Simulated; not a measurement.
The relaxed structure here is a generated cell of Ba: the first start was made by placing the elements on the sites of a structure type, and the end was not matched to a known phase here, so it may be hypothetical. Known forms of Ba include space group No. 229.

A relaxed structure of Ba. Space group Fmmm (No. 69). These are PBEsol (plane waves to 420 eV, PAW, scalar-relativistic) values and carry that method's errors.

```cif
data_Ba2
_chemical_formula_sum 'Ba2'
_space_group_name_H-M_alt 'P 1'
_space_group_IT_number 1
_cell_length_a 8.28723
_cell_length_b 7.79933
_cell_length_c 4.15567
_cell_angle_alpha 81.643
_cell_angle_beta 68.612
_cell_angle_gamma 29.744
loop_
_space_group_symop_operation_xyz
  'x, y, z'
loop_
_atom_site_label
_atom_site_type_symbol
_atom_site_fract_x
_atom_site_fract_y
_atom_site_fract_z
_atom_site_occupancy
Ba1 Ba 0.12856 0.12856 0.87144 1
Ba2 Ba 0.87144 0.87144 0.12856 1
```

```json
{
 "volume_per_atom": "57.62 Å³",
 "density": "3.96 g/cm³",
 "band_gap": "no gap (metallic)",
 "Density of states at the Fermi level": "about 1.4 states/eV/atom (0.05 eV Fermi–Dirac broadening, 13×13×13 k-mesh)",
 "shortest_distances": "Ba–Ba 3.85 Å",
 "k-mesh": "13×13×13"
}
```

Band energies at high-symmetry points (eV from the Fermi level; labels of this space group; no spin-orbit coupling), from −5 eV up to 1.3 eV:

```csv
point,energies
Γ,-2.73 -0.87 0.71 1.05
Y,-0.94 -0.82 -0.18 1.31
T,-0.61 -0.25 -0.01 0.06
Z,-1.87 -1.82 0.51
Σ0,0.18 0.23 0.25 0.30 0.69
U0,0.18 0.23 0.25 0.30 0.69
C0,0.00 0.10 0.43 0.54 0.69
A0,0.00 0.10 0.43 0.54 0.69
```

No spin polarisation in the result.

The run could not lose the symmetry of its start: the end is stationary, and may be a saddle point rather than a minimum.
